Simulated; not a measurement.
Ti: computed property card

Ti:
```
Ti
1.0
    4.49485     0.00000     0.00000
   -2.24743     3.89266     0.00000
    0.00000     0.00000     2.78536
Ti
3
Cartesian
  0.00000   0.00000   0.00000
  0.00000   2.59510   1.39268
  2.24743   1.29755   1.39268
```

Space group P6/mmm (No. 191); conventional cell a = 4.495 Å, b = 4.495 Å, c = 2.785 Å, α = 90.00°, β = 90.00°, γ = 120.00°.

Method: PBE+D3(BJ) in a plane-wave PAW code. Geometry: relaxed at this level of theory. Other levels are named where they apply.

### Cell and energy

```yaml
volume_per_atom: 16.25 Å³
density: 4.89 g/cm³
```

### Electronic structure

```yaml
electronic_character: metallic (no gap)
Density of states at the Fermi level: 0.83 states/eV per atom (mean over ±0.08 eV)
```

This is a known high-pressure phase of the composition, computed here at zero pressure and temperature. Symmetry was held in the PBE+D3(BJ) relaxation; its stability against distortions is not shown here. No spin polarisation was allowed. The pairwise dispersion correction was not fitted to metals. Axis ratios of metals converge slowly with the k-mesh, so a and c are less sure than the volume.

Potentials: the earlier of the program's two PAW sets.
